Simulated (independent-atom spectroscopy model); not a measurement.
## Data sheet for InGaTe₂ from an independent-atom model

Density 5.831 g/cm³ (from a DFT-relaxed cell); formula mass 440 g/mol; mass fractions In 26.1 %, Ga 15.9 %, Te 58.0 %.

**X-ray optical constants.** Calculated from Henke scattering factors for independent atoms, n = 1 − δ + iβ; rough below about 100 eV and near edges. The attenuation length counts photoabsorption alone, and no critical angle is given where β exceeds 0.3 δ.

| hν (eV) | δ | β | attenuation length (μm) | critical angle (°) |
| --- | --- | --- | --- | --- |
| 236 | 6.333e-03 | 2.784e-03 | 0.150 | – |
| 676.8 | 1.062e-03 | 1.161e-03 | 0.126 | – |
| 799 | 9.437e-04 | 7.286e-04 | 0.169 | – |
| 971 | 7.627e-04 | 4.612e-04 | 0.220 | – |
| 1486.7 | 4.026e-04 | 1.461e-04 | 0.454 | – |
| 2984.3 | 1.023e-04 | 1.307e-05 | 2.53 | 0.820 |
| 6710 | 2.213e-05 | 3.182e-06 | 4.62 | 0.381 |
| 12398.4 | 6.566e-06 | 4.201e-07 | 18.9 | 0.208 |
| 17479.3 | 3.292e-06 | 1.162e-07 | 48.6 | 0.147 |
| 22162.9 | 2.032e-06 | 4.741e-08 | 93.9 | 0.116 |

The total electron density is 1.47 per Å³.

**Electron-excited X-ray lines.** Calculated thin-foil intensities (RBEB ionisation, xraylib yields and rates) for an ideal detector. Only a fixed set of main lines is modelled (Kα, Kβ; from Sc Lℓ, Lη, Lα, Lβ1-4,6,15, Lγ1-3; from Gd Mα and Mβ, which are rough), and Siegbahn partners within 80 eV are merged at their weighted mean. Lines under 0.5 % are left out.

Conditions: 80 keV beam, spectrum up to 20 keV.

Peaks as energy (keV) (assignment, relative intensity): 0.957 (Ga Lℓ, 3.0), 0.984 (Ga Lη, 1.2), 1.098 (Ga Lα1,2, 57.5), 1.125 (Ga Lβ1, 26.2), 1.193 (Ga Lβ3,4, 3.2), 2.905 (In Lℓ, 2.1), 3.112 (In Lη, 0.64), 3.286 (In Lα1,2, 56.2), 3.335 (Te Lℓ, 3.8), 3.487 (In Lβ1, 21.9), 3.559 (In Lβ3,4, 5.6), 3.606 (Te Lη, 1.3), 3.714 (In Lβ2,15, 6.2), 3.768 (Te Lα1,2, 100.0), 3.922 (In Lγ1, 2.5), 4.029 (Te Lβ1, 44.8), 4.101 (Te Lβ3,4, 18.3), 4.160 (In Lγ2,3, 1.1), 4.173 (Te Lβ6, 0.79), 4.302 (Te Lβ2,15, 13.3), 4.572 (Te Lγ1, 6.1), 4.829 (Te Lγ2,3, 3.8), 9.243 (Ga Kα1,2, 42.3), 10.263 (Ga Kβ1,3, 5.9).

**Core-loss edges.** Calculated core-loss signals from Born partial cross sections, each subshell integrated from its own tabulated edge; fine structure, white lines and giant resonances are missing. Listed are K, p, d and f edges from 35 to 3200 eV; where a pair is split by more than 0.35 of the window only the lower edge is given, and overlap of windows is ignored.

Conditions: 300 keV beam, collection semi-angle 50 mrad, window 50 eV.

| edge (eV) | assignment | relative intensity | cross section (b) |
| --- | --- | --- | --- |
| 40 | Te N4,5 | 100.0 | 561000 |
| 74 | In N2,3 | 2.4 | 26600 |
| 100 | Ga M2,3 | 0.80 | 8950 |
| 103 | Te N2,3 | 3.1 | 17100 |
| 444 | In M4,5 | 0.41 | 4590 |
| 573 | Te M4,5 | 1.1 | 6330 |
| 665 | In M3 | 0.053 | 594 |
| 821 | Te M3 | 0.093 | 519 |
| 1116 | Ga L3 | 0.038 | 432 |

**Photoelectron survey.** Simulated survey. Each area is atoms × Dirac-Hartree-Slater cross section × dipole angular factor (unpolarised light) × TPP-2M mean free path, with flat transmission and tabulated elemental binding energies, so there are no chemical shifts. The TPP-2M gap parameter is set to 0, which shortens the paths if the solid is an insulator. Listed are full shells bound by more than 14 eV, with kinetic energy above 150 eV and area above 1 % of the strongest (a doublet is listed only if both partners pass the cuts on binding and kinetic energy, and then whole if its stronger partner passes 1 %); Auger lines and the 2s levels of N, O and F are left out, and shallow levels are bands in real solids.

Conditions: photon energy 1486.7 eV, 60° between source and analyser.

```tsv
binding energy (eV)	assignment	relative intensity
16.9	In 4d5/2	5.4
17.7	In 4d3/2	3.8
18.7	Ga 3d	4.3
40.4	Te 4d5/2	17.2
41.9	Te 4d3/2	11.9
73.5	In 4p	9.9
100.0	Ga 3p3/2	8.4
103.3	Te 4p	24.6
103.5	Ga 3p1/2	4.3
122.9	In 4s	3.0
159.5	Ga 3s	4.5
169.4	Te 4s	7.0
443.9	In 3d5/2	40.9
451.4	In 3d3/2	28.1
573.0	Te 3d5/2	100.0
583.4	Te 3d3/2	68.6
665.3	In 3p3/2	24.1
703.2	In 3p1/2	11.4
820.8	Te 3p3/2	47.0
827.2	In 3s	7.5
870.8	Te 3p1/2	21.3
1006.0	Te 3s	13.1
1116.4	Ga 2p3/2	31.7
1143.2	Ga 2p1/2	15.5
1299.0	Ga 2s	6.3
```
